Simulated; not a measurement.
Clean, relaxed (001) surface of YC$_{2}$, space group I4/mmm (No. 139) (top face towards +c; atoms held fixed, by place in the list: 1, 2, 3, 4):

```xyz
9
Lattice="3.6769 0.0000 0.0000 0.0000 3.6769 0.0000 0.0000 0.0000 24.4944" Properties=species:S:1:pos:R:3 pbc="T T T"
C     0.0000    0.0000    8.5000
Y     1.8384    1.8384    9.1502
C     0.0000    0.0000    9.8003
C     1.8384    1.8384   11.5970
Y     0.0000    0.0000   12.2394
C     1.8384    1.8384   12.9048
C     0.0000    0.0000   14.6806
Y     1.8384    1.8384   15.2525
C     0.0000    0.0000   15.9768
```

Method: DFT PBE, scalar-relativistic, plane waves, PAW. Cutoff 420 eV; k points 8×8×1 on the computed 9-atom cell (Γ-centred); Gaussian smearing, width 0.10 eV; no spin polarisation. A dipole correction removes the field between periodic images along c.

N (atom) is adsorbed on the top face, one adsorbate per 13.5 Å², and relaxed from 3 starting sites (fractions of a and b). The adsorption energy is E(slab + adsorbate) − E(slab) − E(free adsorbate, spin-polarised where open-shell). Heights count from the highest slab atom after relaxation. Δφ is the top face's. Δp counts per cell along +c. Bonded neighbours lie within 1.25 times the sum of covalent radii (1.35 for H) and, on that scale, within 12 % of the closest. With the adsorbate the cell is lengthened along c to keep the vacuum.

```json
{"start": "top (C) at (0.00, 0.00)", "ends at": "(0.00, 0.00), 1 bonded neighbour (C)", "E_ads (eV)": "-5.64", "height (Å)": "1.21", "shortest contact": "N–C 1.21 Å", "Δφ (eV)": "+2.50", "Δp (e·Å)": "-0.184"}
{"start": "hollow (C-C) at (0.00, 0.50)", "ends at": "(0.00, 0.50), 2 bonded neighbours (Y)", "E_ads (eV)": "-2.69", "height (Å)": "0.65", "shortest contact": "N–C 1.95 Å", "Δφ (eV)": "+2.60", "Δp (e·Å)": "-0.194"}
{"start": "bridge (Y-C) at (0.75, 0.25)", "ends at": "(0.75, 0.25), 2 bonded neighbours (C and Y), largest slab move 0.6 Å", "E_ads (eV)": "-6.15", "height (Å)": "0.97", "shortest contact": "N–C 1.23 Å", "Δφ (eV)": "+2.11", "Δp (e·Å)": "-0.153"}
```

Among the sites tried, the lowest end comes from the bridge (Y-C) at (0.75, 0.25) start; other sites may lie lower.

Each end is the local minimum or symmetric point that its start leads to. The slab is only 7.5 Å thick, so the energies aren't converged with thickness.

The adsorbed runs have no spin polarisation, so weakly bound open-shell ends lie too high.

Wall time of the runs, where recorded: PBE cell relaxation (3 atoms), 28 s on one thread of Intel Xeon 6975P-C (Granite Rapids); PBE single point, 44 s on one thread (processor not recorded); PBE relaxation (4 runs, 9 to 10 atoms), 56 s to 3.8 min each on one thread (processor not recorded). The times give a sense of scale, and aren't a controlled comparison. Some hosts were shared with other jobs. The program was a development build.
